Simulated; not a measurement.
## LaCo2B2C with scf.initial_density.chi_scale changed

All numbers are calculated (PBEsol, no spin polarisation, no spin-orbit coupling; PAW set soft_2, 420 eV, k-mesh 12×12×12), not measured. These are the settings of the reference run.

Cell:

```xyz
6
Lattice="-1.8387 1.8387 4.9792 1.8387 -1.8387 4.9792 1.8387 1.8387 -4.9792" Properties=species:S:1:pos:R:3 pbc="T T T"
B     0.0000    0.0000    6.4902
B     0.0000    0.0000    3.4681
C     0.0000    0.0000    4.9792
Co    1.8387    0.0000    2.4896
Co    0.0000    1.8387    2.4896
La    0.0000    0.0000    0.0000
```

The reference run of this cell is solved again as a single point with these keys changed:

| key | reference run | changed run |
| --- | --- | --- |
| scf.initial_density.chi_scale | not typed | 0.1 |

Question: How far do the results move?

Answer: 

| quantity | reference run | changed run |
| --- | --- | --- |
| energy, changed less reference (meV an atom) | 0 | 0.0 |
| pressure (GPa) | 0.0 | 0.0 |
| largest force (eV/Å) | 0.00 | 0.00 |
| gap on the mesh (eV) | 0.00 | 0.00 |

It took 9 iterations.

Caveats: the reference run: a metal with Cr, Mn, Fe, Co or Ni was run without spin, and may be magnetic; a single point, atoms not relaxed again.

Of two timed runs behind this (inputs of 6 atoms), the shorter took 3.2 s of wall time and the longer 24 s, on 8 threads of Arm Neoverse V2. Among them: PBEsol cell relaxation, 24 s. Launch command: `dft run input.yaml --threads 8 --pin off --max-ram 14336MiB --backend cpu --events-out ev --progress --plain --runs-dir out`. The hosts were shared, so the times are rough. The program was a development build.
